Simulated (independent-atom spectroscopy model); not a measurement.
Calculated: angle-resolved photoelectron peak ratio of a uniform film on a substrate, with effective attenuation lengths from TPP-2M inelastic mean free paths (nominal band gaps) corrected for elastic scattering by the single-scattering albedo, Dirac-Hartree-Slater cross sections, magic-angle geometry in the dipole approximation. Angles are from the surface normal. Film AlAs (3.58 g/cm³) on Al₂O₃ (3.95 g/cm³), photon energy 9251.7 eV, peaks As 2s (film) and O 1s (substrate).

Attenuation lengths: 12.0 nm for the film peak in the film, 13.4 nm for the substrate peak in the film and 14.2 nm in the substrate.

**Question.** The model is R = R∞·[1 − exp(−d/(L_f cos θ))]/exp(−d/(L_s cos θ)), with L_f and L_s the lengths of the film and substrate peaks in the film, and R∞ = 3.776 the ratio of the two bulk signals. How thick is the film?

| emission angle (°) | film/substrate ratio |
| --- | --- |
| 0 | 1.65 |
| 10 | 1.68 |
| 20 | 1.77 |
| 30 | 1.95 |
| 40 | 2.26 |
| 45 | 2.50 |
| 50 | 2.81 |
| 55 | 3.25 |

**Answer.** d = 4.5 nm. At normal emission 1 − exp(−d/L_f) = 0.312 and exp(−d/L_s) = 0.714, which gives R ≈ 1.65.
